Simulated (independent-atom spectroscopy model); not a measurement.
X-ray reflectivity of AlAs / GaP / SiC

Simulated: specular X-ray reflectivity by Parratt recursion with Névot-Croce roughness and Henke factors; no beam divergence or background; θ is the grazing angle of incidence, not 2θ. Photon energy 8047.8 eV; layers from the top.

| layer | density (g/cm³) | thickness (nm) | roughness of its top (nm) |
| --- | --- | --- | --- |
| AlAs | 3.63 | 7.89 | 0.29 |
| GaP | 3.74 | 32.3 | 0.42 |
| SiC | 3.21 | substrate | 0.39 |

(θ (°), log₁₀ R): (0.070, -0.01), (0.090, -0.01), (0.110, -0.01), (0.130, -0.01), (0.150, -0.02), (0.170, -0.02), (0.190, -0.03), (0.210, -0.03), (0.230, -0.04), (0.250, -0.07), (0.270, -0.34), (0.290, -0.85), (0.310, -1.04), (0.330, -1.27), (0.350, -1.48), (0.370, -1.58), (0.390, -1.69), (0.410, -1.84), (0.430, -1.96), (0.450, -2.01), (0.470, -2.07), (0.490, -2.17), (0.510, -2.28), (0.530, -2.34), (0.550, -2.38), (0.570, -2.43), (0.590, -2.52), (0.610, -2.61), (0.630, -2.67), (0.650, -2.70), (0.670, -2.75), (0.690, -2.84), (0.710, -2.93), (0.730, -2.98), (0.750, -3.01), (0.770, -3.06), (0.790, -3.14), (0.810, -3.22), (0.830, -3.27), (0.850, -3.29), (0.870, -3.32), (0.890, -3.38), (0.910, -3.45), (0.930, -3.49), (0.950, -3.50), (0.970, -3.51), (0.990, -3.55), (1.010, -3.61), (1.030, -3.66), (1.050, -3.67), (1.070, -3.68), (1.090, -3.70), (1.110, -3.76), (1.130, -3.82), (1.150, -3.84), (1.170, -3.85), (1.190, -3.87), (1.210, -3.93), (1.230, -3.99), (1.250, -4.03)

The reflectivity stays below one half from 0.27° on. Away from its ends the grid shows no minima deeper than 0.02 in log₁₀ R, and log₁₀ R is -4.0 at 1.25°.
